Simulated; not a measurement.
Sc (dhcp (α-La type), P6_3/mmc) at seven volumes, PBEsol in a plane-wave PAW code, shape and atoms relaxed at each. One row is withheld.

```csv
V (Å³/atom),P (GPa)
21.453,5.97
22.160,3.72
22.868,1.75
23.575,0.00
24.282,-1.54
24.989,-2.91
25.697,?
```

**Question.** Fit the shown pressures and predict the withheld one.

**Answer.** P = (3/2)B₀(x^(7/2) − x^(5/2))[1 + (3/4)(B′ − 4)(x − 1)] with x = (V₀/V)^(2/3). Least squares on the six rows gives V₀ = 23.575 Å³/atom, B₀ = 54.7 GPa, B′ = 3.12. At V = 25.697, x = 0.9442 and P = -4.11 GPa. The run itself gave -4.12 GPa.

The start of the workflow was typed in or built on a structure type. Its sites differ from those of the usual phase in this space group: another stacking or structure type. Symmetry was held in the PBEsol relaxation; of distortions, only those at the zone centre were tested. The run is not spin-polarised.

Potentials: the earlier of the program's two PAW sets. The files were generated under PBE; for other functionals the program regenerates the frozen cores, and for LDA and PBEsol the local potential too.
